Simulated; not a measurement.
Bi:
```xyz
1
Lattice="3.2668 0.0000 0.0000 -1.6334 2.8291 0.0000 0.0000 0.0000 26.0000" Properties=species:S:1:pos:R:3 pbc="T T F"
Bi     0.0000     0.0000    13.0000
```
Free-standing layer in the xy plane with vacuum along z and no interaction between images.

In-plane strain on the r²SCAN+D4-relaxed layer, atoms relaxed; r²SCAN+D4 (plane waves, PAW). Strained cells keep their symmetry and size, so buckling under compression is not allowed; words on stability below refer to the unstrained layer.

```
strain x / y (%)  ΔE (meV/atom)  tension xx (N/m)  tension yy (N/m)  work function (eV)
----------------  -------------  ----------------  ----------------  ------------------
-4 / -4                    81.3             -3.85             -3.85                4.39
-2 / -2                    19.4             -1.76             -1.76                4.45
-1 / 0                      1.6             -0.55             -0.27                4.49
0 / 0                       0.0              0.00              0.00                4.50
1 / 0                       [?]               [?]               [?]                 [?]
2 / 2                      16.1              1.29              1.29                4.55
4 / 4                       [?]               [?]               [?]                 [?]
```

Q: Complete the blanks.

A: 
- 4 / 4, ΔE (meV/atom): 57.9
- 4 / 4, tension xx (N/m): 2.18
- 4 / 4, tension yy (N/m): 2.18
- 4 / 4, work function (eV): 4.59
- 1 / 0, ΔE (meV/atom): 1.4
- 1 / 0, tension xx (N/m): 0.48
- 1 / 0, tension yy (N/m): 0.25
- 1 / 0, work function (eV): 4.51

Space group P6/mmm (flat triangular-type). The layer was typed in or built on a layer type; whether it exists free-standing was not checked. It is flat by the symmetry kept. The cell was relaxed with r²SCAN+D4 under the symmetry of its start; whether a distortion lowers the energy is not shown. The pairwise dispersion correction was not fitted to metals. Scalar-relativistic: spin–orbit coupling is off unless named, which matters more the heavier the elements.

Potentials: the later of the program's two PAW sets.
